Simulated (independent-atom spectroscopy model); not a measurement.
Model calculation of the angle-resolved photoelectron peak ratio of a uniform film on a substrate, with effective attenuation lengths from TPP-2M inelastic mean free paths (nominal band gaps) corrected for elastic scattering by the single-scattering albedo, Dirac-Hartree-Slater cross sections, magic-angle geometry in the dipole approximation. Angles are from the surface normal. Film Ga₂O₃ (5.85 g/cm³) on GaAs (5.32 g/cm³), photon energy 1486.7 eV, peaks O 1s (film) and As 3p3/2 (substrate).

Attenuation lengths: 1.52 nm for the film peak in the film, 2.03 nm for the substrate peak in the film and 2.33 nm in the substrate.

**Question.** The model is R = R∞·[1 − exp(−d/(L_f cos θ))]/exp(−d/(L_s cos θ)), with L_f and L_s the lengths of the film and substrate peaks in the film, and R∞ = 1.796 the ratio of the two bulk signals. How thick is the film?

```csv
emission angle (°),film/substrate ratio
0,0.998
10,1.02
20,1.07
30,1.18
40,1.36
45,1.50
50,1.68
55,1.94
```

**Answer.** d = 0.74 nm. At normal emission 1 − exp(−d/L_f) = 0.386 and exp(−d/L_s) = 0.695, which gives R ≈ 0.998.
